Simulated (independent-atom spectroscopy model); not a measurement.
# X-ray reflectivity of WO₃ / Al₂O₃

Simulated: specular X-ray reflectivity by Parratt recursion with Névot-Croce roughness and Henke factors; no beam divergence or background; θ is the grazing angle of incidence, not 2θ. Photon energy 6930.3 eV; layers from the top.

```
layer  density (g/cm³)  thickness (nm)  roughness of its top (nm)
  WO₃             6.58            4.79                       0.46
Al₂O₃             3.95       substrate                       0.71
```

| θ (°) | log₁₀ R |
| --- | --- |
| 0.1 | -0.02 |
| 0.15 | -0.03 |
| 0.2 | -0.04 |
| 0.25 | -0.06 |
| 0.3 | -0.09 |
| 0.35 | -0.46 |
| 0.4 | -0.81 |
| 0.45 | -1.04 |
| 0.5 | -1.23 |
| 0.55 | -1.41 |
| 0.6 | -1.58 |
| 0.65 | -1.75 |
| 0.7 | -1.92 |
| 0.75 | -2.09 |
| 0.8 | -2.26 |
| 0.85 | -2.44 |
| 0.9 | -2.62 |
| 0.95 | -2.80 |
| 1 | -2.98 |
| 1.05 | -3.15 |
| 1.1 | -3.29 |
| 1.15 | -3.41 |
| 1.2 | -3.49 |
| 1.25 | -3.55 |
| 1.3 | -3.59 |
| 1.35 | -3.62 |
| 1.4 | -3.66 |
| 1.45 | -3.69 |
| 1.5 | -3.74 |
| 1.55 | -3.79 |
| 1.6 | -3.86 |
| 1.65 | -3.93 |
| 1.7 | -4.01 |
| 1.75 | -4.09 |
| 1.8 | -4.19 |
| 1.85 | -4.29 |
| 1.9 | -4.39 |
| 1.95 | -4.50 |
| 2 | -4.60 |
| 2.05 | -4.70 |
| 2.1 | -4.79 |
| 2.15 | -4.87 |
| 2.2 | -4.94 |
| 2.25 | -5.00 |
| 2.3 | -5.06 |
| 2.35 | -5.11 |
| 2.4 | -5.16 |
| 2.45 | -5.21 |
| 2.5 | -5.26 |
| 2.55 | -5.31 |

The reflectivity stays below one half from 0.35° on. Away from its ends the grid shows no minima deeper than 0.02 in log₁₀ R, and log₁₀ R is -5.3 at 2.55°.
